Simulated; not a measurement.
In2SnTe2: balancing the decomposition

These are results of an electronic-structure code, DFT PBE, scalar-relativistic, plane waves, PAW, not measurements. All cells share a 420 eV cutoff and Γ-centred k meshes spaced at most about 0.3 Å⁻¹ (about 0.25 or finer for metals, 2π included). No spin polarisation.

Formation energies are uncorrected and refer to the elements' standard structures at the same level. The references include grey tin.

Temperature and zero-point effects are left out. These runs have no spin–orbit coupling, which can matter for Te. The reference form of Te is held partly by dispersion forces, which this level lacks.

A trial structure of In2SnTe2 (reached from: random cell; relaxed: space group P6mm (No. 183), a = 5.418 Å, c = 6.355 Å) has a formation energy of 0.074 eV/atom. At its composition the lowest mixture among the elements and 11 reference phases computed alike (others may be missing) consists of these:

```csv
phase,source,ΔE_f (eV/atom)
Sn (solid),element,0.000
In4Te3 (Pnnm),Materials Project,-0.286
SnTe (Fm-3m),Materials Project,-0.288
```

**Question.** Write the balanced decomposition and find its energy per atom, per formula unit and per mole of formula units.

**Answer.** Balancing In, Sn and Te gives 2 In2SnTe2 → Sn + In4Te3 + SnTe. The left side holds 10 atoms, and the products take 1/10 (Sn), 7/10 (In4Te3) and 2/10 (SnTe) of them. The mixture therefore lies at 1/10 × (0.000) + 7/10 × (-0.286) + 2/10 × (-0.288) = -0.258 eV/atom. The reaction energy is -0.258 − (0.074) = -0.332 eV/atom. Times 5 atoms that is -1.660 eV per In2SnTe2, and times 96.485 it is -160 kJ per mole of In2SnTe2. Decomposition is downhill, so the trial structure is unstable against this mixture.
